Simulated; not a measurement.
Consider the following.

A bilayer cut from bulk GaSe (beta-GaS type, space group P6_3/mmc), in the bulk's stacking and in-plane cell, with 15 Å of vacuum. The upper layer (atoms 5 to 8) slides over the lower.

```
CELL_PARAMETERS angstrom
      3.76901     0.00000     0.00000
      1.88451     3.26406     0.00000
      0.00000     0.00000    27.78076
ATOMIC_POSITIONS crystal
  Se 0.33333 0.33333 0.26948
  Ga 0.66667 0.66667 0.31204
  Ga 0.66667 0.66667 0.40003
  Se 0.33333 0.33333 0.44247
  Se 0.66667 0.66667 0.55753
  Ga 0.33333 0.33333 0.59997
  Ga 0.33333 0.33333 0.68796
  Se 0.66667 0.66667 0.73052
```

In-plane vectors a = (3.769, 0.000) Å, b = (1.885, 3.264) Å, area 12.30 Å². The shift is s times the vector a (length 3.769 Å), so s = 1 restores the start. Atoms relax along the normal only. γ = [E(shift) − E(0)] / area.

Level of theory: PBE-D3(BJ) (plane waves to 420 eV, PAW, scalar-relativistic). k mesh 10×10×1 (Γ-centred), Fermi-Dirac smearing 0.05 eV. E is the zero-smearing estimate. GaSe was relaxed with its symmetry unable to fall. γ is measured from zero shift.

The scan covers s from 0.000 to 0.917 in 12 points.

Q: At which s is γ highest?

A: s = 0.500.

Q: Does γ have a local minimum between the ends of the line, and at which s?

A: No computed point is one.

Q: By how much does the gap between the layers widen from the lowest to the highest stacking on this line?

A: 0.3 Å.

Q: What is the highest γ among twelve even steps of s?

A: 60 mJ/m².

Q: Which atoms are eclipsed at s = 0.500?

A: No atom directly above another.

(The slope of γ gives the shear force per area between the displaced halves; near zero shift its curvature is an elastic stiffness.)
